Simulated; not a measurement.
Ga$_{2}$W:
```cif
data_Ga16W8
_chemical_formula_sum 'Ga16 W8'
_space_group_name_H-M_alt 'Fddd :1'
_space_group_IT_number 70
_space_group_name_Hall 'F 2 2 -1d'
_cell_length_a 5.01542
_cell_length_b 8.41228
_cell_length_c 8.81509
_cell_angle_alpha 90.000
_cell_angle_beta 90.000
_cell_angle_gamma 90.000
loop_
_space_group_symop_operation_xyz
  'x, y, z'
  '-x, -y, z'
  'x, -y, -z'
  '-x, y, -z'
  '-x+1/4, -y+1/4, -z+1/4'
  'x+1/4, y+1/4, -z+1/4'
  '-x+1/4, y+1/4, z+1/4'
  'x+1/4, -y+1/4, z+1/4'
  'x, y+1/2, z+1/2'
  '-x, -y+1/2, z+1/2'
  'x, -y+1/2, -z+1/2'
  '-x, y+1/2, -z+1/2'
  '-x+1/4, -y+3/4, -z+3/4'
  'x+1/4, y+3/4, -z+3/4'
  '-x+1/4, y+3/4, z+3/4'
  'x+1/4, -y+3/4, z+3/4'
  'x+1/2, y, z+1/2'
  '-x+1/2, -y, z+1/2'
  'x+1/2, -y, -z+1/2'
  '-x+1/2, y, -z+1/2'
  '-x+3/4, -y+1/4, -z+3/4'
  'x+3/4, y+1/4, -z+3/4'
  '-x+3/4, y+1/4, z+3/4'
  'x+3/4, -y+1/4, z+3/4'
  'x+1/2, y+1/2, z'
  '-x+1/2, -y+1/2, z'
  'x+1/2, -y+1/2, -z'
  '-x+1/2, y+1/2, -z'
  '-x+3/4, -y+3/4, -z+1/4'
  'x+3/4, y+3/4, -z+1/4'
  '-x+3/4, y+3/4, z+1/4'
  'x+3/4, -y+3/4, z+1/4'
loop_
_atom_site_label
_atom_site_type_symbol
_atom_site_symmetry_multiplicity
_atom_site_Wyckoff_symbol
_atom_site_fract_x
_atom_site_fract_y
_atom_site_fract_z
_atom_site_occupancy
Ga1 Ga 16 f 0.00000 0.16652 0.00000 1
W1 W 8 b 0.50000 0.50000 0.50000 1
```
(The calculation used a cell of 6 atoms; values per cell refer to that cell.)

Relaxed at zero pressure with plane-wave PAW PBE.

The volume is lowered by 6 % and shape and atoms relax at that volume. What pressure results, and how do the axes share the change?

11.3 GPa; a -2.2 %, b -2.4 %, c -1.5 %; the energy rises by 31 meV/atom.

Give the new structure.


Space group Fddd, origin choice 1 (No. 70); a = 4.905 Å, b = 8.207 Å, c = 8.684 Å, α = β = γ = 90.00°

| atom | site | symmetry | x | y | z |
|---|---|---|---|---|---|
| Ga | 16f | .2. | 0.0000 | 0.1649 | 0.0000 |
| W | 8b | 222 | 0.5000 | 0.5000 | 0.5000 |

The phase is kept; no other phase was compared at this pressure.

The start of the workflow was typed in or built on a structure type; neither database checked (COD, Materials Project) lists it. Its standing as an ambient phase is unchecked. Symmetry was held in the PBE relaxation; whether a distortion lowers the energy is not shown. The run is not spin-polarised. Axis ratios of metals converge slowly with the k-mesh, so a and c are less sure than the volume. Scalar-relativistic: spin–orbit coupling is off unless named, which matters more the heavier the elements.

Potentials: the earlier of the program's two PAW sets.
